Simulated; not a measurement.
LaAs:
```yaml
crystal:
  lattice:
    - [0.00000, 3.09730, 3.09730]
    - [3.09730, 0.00000, 3.09730]
    - [3.09730, 3.09730, 0.00000]
  atoms:
    - { symbol: La, position: [0.00000, 0.00000, 0.00000] }
    - { symbol: As, position: [0.50000, 0.50000, 0.50000] }
```

Relaxed with PBE.

Tabulate the valence density and the electron localisation function along the shortest La–As contact (3.10 Å), PBE (plane waves, PAW).



| distance from La (Å) | density (e/Å³) | ELF |
|---|---|---|
| 0.31 | 1.47 | 0.14 |
| 0.46 | 1.62 | 0.51 |
| 0.62 | 1.66 | 0.77 |
| 0.77 | 1.42 | 0.84 |
| 0.93 | 1.00 | 0.83 |
| 1.08 | 0.61 | 0.68 |
| 1.24 | 0.36 | 0.39 |
| 1.39 | 0.24 | 0.22 |
| 1.55 | 0.22 | 0.26 |
| 1.70 | 0.24 | 0.45 |
| 1.86 | 0.30 | 0.64 |
| 2.01 | 0.42 | 0.69 |
| 2.17 | 0.61 | 0.68 |
| 2.32 | 1.10 | 0.64 |
| 2.48 | 2.78 | 0.52 |
| 2.63 | 7.59 | 0.32 |
| 2.79 | 17.09 | 0.17 |

The density is the valence pseudo-density with augmentation charge, so density and ELF within about 1 Å of a nucleus are not all-electron values.

Space group Fm-3m (rock salt). The first step of the workflow began from a Materials Project structure, measured or hypothetical; the Crystallography Open Database files this formula in space group No. 225, but the cells were not matched. Its standing as an ambient phase is unchecked. The PBE relaxation kept the symmetry of its start; of distortions, only those at the zone centre were tested. Spin–orbit coupling is left out wherever it is not named.

Potentials: the later of the program's two PAW sets.
